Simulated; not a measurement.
## GaSb2 and its competing phases

Theory: DFT PBE, scalar-relativistic, plane waves, PAW. Settings: cutoff 420 eV, Γ-centred meshes spaced at most about 0.3 Å⁻¹, and about 0.25 Å⁻¹ or finer for metals (2π included), Gaussian smearing. No spin polarisation.

The zero of energy is the elements' standard structures at the same level; no fitted shifts are applied.

Temperature and zero-point effects are left out. Spin–orbit coupling, which can matter for Sb, is left out.

The competitors are the elements and 3 reference phases of this chemical system (from databases or known types: Ga3Sb, GaSb, GaSb3), relaxed at the same level; other known phases may be missing.

The candidate was reached from: CrTe2 type (P-3m1).

```cif
data_structure
_symmetry_space_group_name_H-M 'P-3m1'
_symmetry_Int_Tables_number 164
_cell_length_a 4.2133
_cell_length_b 4.2133
_cell_length_c 5.1402
_cell_angle_alpha 90.000
_cell_angle_beta 90.000
_cell_angle_gamma 120.000
_cell_volume 79.02
loop_
_atom_site_label
_atom_site_type_symbol
_atom_site_symmetry_multiplicity
_atom_site_Wyckoff_symbol
_atom_site_fract_x
_atom_site_fract_y
_atom_site_fract_z
_atom_site_occupancy
Ga1 Ga 1 b 0.00000 0.00000 0.50000 1
Sb1 Sb 2 d 0.33333 0.66667 0.18359 1
```

Task: Where does it stand against these competitors?

Result: Not stable. Its formation energy is 0.044 eV/atom. The lowest competing mixture at this composition is this:

```json
{"phase": "Sb", "space group": "-", "source": "element", "share of atoms": "0.3333", "ΔE_f (eV/atom)": "-0.0015"}
{"phase": "GaSb", "space group": "F-43m (No. 216)", "source": "COD", "share of atoms": "0.6667", "ΔE_f (eV/atom)": "-0.166"}
```

The lowest database cell of Sb (-0.0015) lies slightly below the reference, hence the non-zero entry.

The mixture lies at -0.111 eV/atom, and the candidate lies 155 meV/atom above it (156 meV/atom from unrounded values). The candidate matches no cell in the subsets of the Crystallography Open Database and the Materials Project at hand. It is metastable at best. Whether it is a true minimum wasn't tested by phonons.
